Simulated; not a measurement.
With r²SCAN+D4 in a plane-wave PAW code, SiSe2 in the orthorhombic phase (Ibam; Se on 8j, Si on 4a) relaxes to a = 5.987 Å, b = 9.746 Å, c = 5.848 Å. Se has 2 nearest neighbours from 2.28 Å (bent); Si has 4 nearest neighbours from 2.28 Å (tetrahedral). Against the elements it lies at -0.50 eV/atom, with no fitted shifts.

The Kohn–Sham gap is 2.10 eV (indirect). The screened hybrid HSE06 puts the gap at 2.69 eV. Electrons at the band edge weigh 0.47, 0.60, 2.1 mₑ (principal values). The hole mass is 1.1, 1.1, 2.5 mₑ (principal values).

Born charges are Se -1.15, Si +2.31 e. Without the LO–TO term the highest mode at Γ lies at 62.9 meV.

The cell was relaxed with r²SCAN+D4 under the symmetry of its start; of distortions, only those at the zone centre were tested. The references are the lowest solids computed at this level, not always the standard phases. Scalar-relativistic: spin–orbit coupling is off unless named, which matters more the heavier the elements.

Potentials: the later of the program's two PAW sets.
